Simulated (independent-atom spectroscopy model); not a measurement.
## X-ray reflectivity of W / InP

Simulated: specular X-ray reflectivity by Parratt recursion with Névot-Croce roughness and Henke factors; no beam divergence or background; θ is the grazing angle of incidence, not 2θ. Photon energy 6930.3 eV; layers from the top.

```
layer  density (g/cm³)  thickness (nm)  roughness of its top (nm)
    W            16.51            2.11                       0.34
  InP             4.81       substrate                       0.16
```

(θ (°), log₁₀ R): (0.100, -0.02), (0.150, -0.03), (0.200, -0.05), (0.250, -0.07), (0.300, -0.10), (0.350, -0.23), (0.400, -0.47), (0.450, -0.63), (0.500, -0.76), (0.550, -0.88), (0.600, -0.98), (0.650, -1.08), (0.700, -1.16), (0.750, -1.25), (0.800, -1.33), (0.850, -1.41), (0.900, -1.49), (0.950, -1.56), (1.000, -1.64), (1.050, -1.72), (1.100, -1.79), (1.150, -1.87), (1.200, -1.94), (1.250, -2.02), (1.300, -2.09), (1.350, -2.17), (1.400, -2.25), (1.450, -2.33), (1.500, -2.41), (1.550, -2.50), (1.600, -2.58), (1.650, -2.67), (1.700, -2.77), (1.750, -2.86), (1.800, -2.96), (1.850, -3.07), (1.900, -3.18), (1.950, -3.30), (2.000, -3.42), (2.050, -3.55)

The reflectivity stays below one half from 0.4° on. Away from its ends the grid shows no minima deeper than 0.02 in log₁₀ R, and log₁₀ R is -3.6 at 2.05°.
